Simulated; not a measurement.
Al₂O₃:
```
Al2O3
1.0
    2.38667     1.37794     4.33753
   -2.38667     1.37794     4.33753
    0.00000    -2.75589     4.33753
Al O
4 6
Cartesian
  0.00000   0.00000   1.92513
  0.00000   0.00000  11.08745
  0.00000   0.00000   4.58116
  0.00000   0.00000   8.43142
  0.92685   1.37794   7.59067
 -0.92685  -1.37794   5.42191
 -1.65676   0.11370   7.59067
  1.65676  -0.11370   5.42191
  0.72991  -1.49165   7.59067
 -0.72991   1.49165   5.42191
```

Relaxed with PBEsol. Independent-particle spectrum: no excitons, no local fields, no scissors shift; 0.1 eV broadening; ε₁ of the summed bands alone.

Q: Tabulate the dielectric function from the unnamed program at the PBEsol level (PAW).

A: 

| E (eV) | ε₁ xx | ε₂ xx | ε₁ zz | ε₂ zz |
|---|---|---|---|---|
| 0.0 | 3.23 | 0.00 | 3.17 | 0.00 |
| 0.5 | 3.23 | 0.00 | 3.18 | 0.00 |
| 1.0 | 3.24 | 0.00 | 3.19 | 0.00 |
| 1.5 | 3.26 | 0.00 | 3.21 | 0.00 |
| 2.0 | 3.29 | 0.00 | 3.24 | 0.00 |
| 2.5 | 3.33 | 0.00 | 3.27 | 0.00 |
| 3.0 | 3.38 | 0.00 | 3.32 | 0.00 |
| 3.5 | 3.45 | 0.00 | 3.38 | 0.00 |
| 4.0 | 3.53 | 0.00 | 3.46 | 0.00 |
| 4.5 | 3.63 | 0.00 | 3.56 | 0.00 |
| 5.0 | 3.77 | 0.00 | 3.69 | 0.00 |
| 5.5 | 3.96 | 0.00 | 3.88 | 0.00 |
| 6.0 | 4.34 | 0.02 | 4.28 | 0.04 |
| 6.5 | 4.48 | 0.49 | 4.38 | 0.50 |
| 7.0 | 4.53 | 0.68 | 4.41 | 0.69 |
| 7.5 | 4.65 | 0.85 | 4.48 | 0.84 |
| 8.0 | 4.78 | 1.02 | 4.60 | 0.98 |
| 8.5 | 5.01 | 1.19 | 4.80 | 1.14 |
| 9.0 | 5.44 | 1.45 | 5.16 | 1.34 |
| 9.5 | 6.22 | 2.63 | 5.85 | 1.84 |
| 10.0 | 5.76 | 2.94 | 5.55 | 4.00 |
| 10.5 | 5.66 | 4.87 | 5.01 | 4.53 |
| 11.0 | 4.37 | 6.34 | 3.77 | 5.27 |
| 11.5 | 2.23 | 5.12 | 2.52 | 4.50 |
| 12.0 | 2.52 | 5.31 | 2.44 | 3.62 |

Q: From ε at 8.0 eV (xx: 4.78 + 1.02i), find n, k, the normal reflectivity and the absorption coefficient.

A: n = 2.20, k = 0.232, R = 15 %, α = 2kE/ħc = 190000 cm⁻¹.

With all bands, ε∞ without local fields is 3.40 (xx = yy), 3.35 (zz). DFPT, with local fields, gives 3.30 (xx = yy), 3.26 (zz).

Space group R-3c (corundum). Symmetry was held in the PBEsol relaxation.

Potentials: the earlier of the program's two PAW sets. The files were generated under PBE; for other functionals the program regenerates the frozen cores, and for LDA and PBEsol the local potential too.
